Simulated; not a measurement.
DyB$_{2}$C$_{2}$:
```
CELL_PARAMETERS angstrom
      5.33840     0.00000     0.00000
      0.00000     5.33840     0.00000
      0.00000     0.00000     3.64937
ATOMIC_POSITIONS crystal
  Dy 0.50000 0.50000 0.00000
  Dy 0.00000 0.00000 0.00000
  B  0.63747 0.13747 0.50000
  B  0.36253 0.86253 0.50000
  B  0.86253 0.63747 0.50000
  B  0.13747 0.36253 0.50000
  C  0.66159 0.83841 0.50000
  C  0.33841 0.16159 0.50000
  C  0.16159 0.66159 0.50000
  C  0.83841 0.33841 0.50000
```
The run started spin-polarised and ended ferromagnetic, with a final moment of 9.39 μB per cell.

Relaxed with r²SCAN. Special points in fractions of this cell's reciprocal vectors: Γ (0.000, 0.000, 0.000); X (0.000, 0.500, 0.000); M (0.500, 0.500, 0.000); Z (0.000, 0.000, 0.500); R (0.000, 0.500, 0.500); A (0.500, 0.500, 0.500).

Q: List the band energies nearest the Fermi level at these points for r²SCAN (plane waves, PAW).

A: In eV from the Fermi level; about four levels below and three above (degenerate sets whole), none deeper than 8.9 eV; points with the same levels are listed once.

| k | below | above |
|---|---|---|
| Γ ↑ | -1.94 -1.94 -1.72 -0.64 | 1.13 1.95 1.95 |
| X ↑ | -2.98 -2.98 -2.06 -2.06 | 0.88 0.88 2.30 2.30 |
| M ↑ | -2.92 -2.92 -1.58 -1.58 | 0.31 0.31 3.78 3.78 |
| Z ↑ | -2.49 -2.13 -2.13 -1.77 | 2.97 2.97 3.86 3.86 |
| R ↑ | -2.97 -2.97 -1.05 -1.05 | 4.56 4.56 4.59 4.59 |
| A ↑ | -3.19 -3.19 -3.14 -3.14 | 0.30 0.30 4.14 4.14 |
| Γ ↓ | -0.91 -0.91 -0.72 -0.72 -0.29 | 0.06 0.08 1.24 1.24 |
| X ↓ | -0.80 -0.80 -0.10 -0.10 | 1.13 1.13 1.29 1.29 |
| M ↓ | -0.67 -0.67 -0.04 -0.04 | 0.64 0.64 1.28 1.28 |
| Z ↓ | -0.86 -0.86 -0.84 -0.84 | 0.07 0.34 1.20 1.20 |
| R ↓ | -0.85 -0.85 -0.66 -0.66 | 0.19 0.19 1.34 1.34 |
| A ↓ | -0.89 -0.89 -0.80 -0.80 | 0.18 0.18 0.60 0.60 |

Space group P4/mbm. The workflow started from a Materials Project entry (that database holds measured and hypothetical structures alike); the Crystallography Open Database files this formula in space group No. 127, but the cells were not matched. Its standing as an ambient phase is unchecked. The cell was relaxed with r²SCAN under the symmetry of its start; whether a distortion lowers the energy is not shown. The final state is ferromagnetic, chosen from 2 collinear starts compared on coarse meshes (ties went to the first, and starts can fall back to one state), not a proven ground state. Caveat: open 4f shells can settle in a state that is not the lowest. Other orbital occupations within this spin state were not tried. No Hubbard U is applied. Scalar-relativistic: spin–orbit coupling is off unless named, which matters more the heavier the elements.

Potentials: the later of the program's two PAW sets.
